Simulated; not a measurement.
TeO2, first-principles data

TeO$_{2}$:
```yaml
crystal:
  lattice:
    - [4.50160, 0.00000, 0.00000]
    - [0.00000, 5.14173, 0.00000]
    - [0.00000, 0.00000, 8.84104]
  atoms:
    - { symbol: Te, position: [0.38498, 0.04513, 0.60389] }
    - { symbol: Te, position: [0.11502, 0.95487, 0.10389] }
    - { symbol: Te, position: [0.88498, 0.45487, 0.39611] }
    - { symbol: Te, position: [0.61502, 0.54513, 0.89611] }
    - { symbol: O, position: [0.78040, 0.14242, 0.54065] }
    - { symbol: O, position: [0.71960, 0.85758, 0.04065] }
    - { symbol: O, position: [0.28040, 0.35758, 0.45935] }
    - { symbol: O, position: [0.21960, 0.64242, 0.95935] }
    - { symbol: O, position: [0.15985, 0.75586, 0.28025] }
    - { symbol: O, position: [0.34015, 0.24414, 0.78025] }
    - { symbol: O, position: [0.65985, 0.74414, 0.71975] }
    - { symbol: O, position: [0.84015, 0.25586, 0.21975] }
```

Space group P2_12_12_1 (No. 19); conventional cell a = 4.5016 Å, b = 5.1417 Å, c = 8.8410 Å, α = 90.00°, β = 90.00°, γ = 90.00°.

Method: DFT-PBE with PAW potentials. Geometry: relaxed at this level of theory. Other levels are named where they apply.

Cell and energy:

- Volume per atom = 17.05 Å³
- Density = 5.18 g/cm³
- Formation energy from the elements (no fitted shifts) = -0.96 eV/atom

Electronic structure:

* **Band gap**: 2.93 eV (indirect)
* **Valence-band maximum**: on the Γ–X line, 17 % of the way from Γ (k = -0.083, 0.000, 0.000 in fractions of the reciprocal vectors)
* **Conduction-band minimum**: off the standard path, at k = (0.370, 0.292, 0.000) in fractions of the reciprocal vectors
* **Smallest direct gap on the standard path**: 3.18 eV

The workflow started from a Materials Project entry (that database holds measured and hypothetical structures alike); the Crystallography Open Database files this formula in space group No. 19, but the cells were not matched. Whether it is the stable phase at ambient conditions was not checked. The PBE relaxation kept the symmetry of its start; its stability against distortions is not shown here. The references are the lowest solids computed at this level, not always the standard phases (solids in place of the gases). Spin–orbit coupling is left out wherever it is not named.

Potentials: the earlier of the program's two PAW sets.
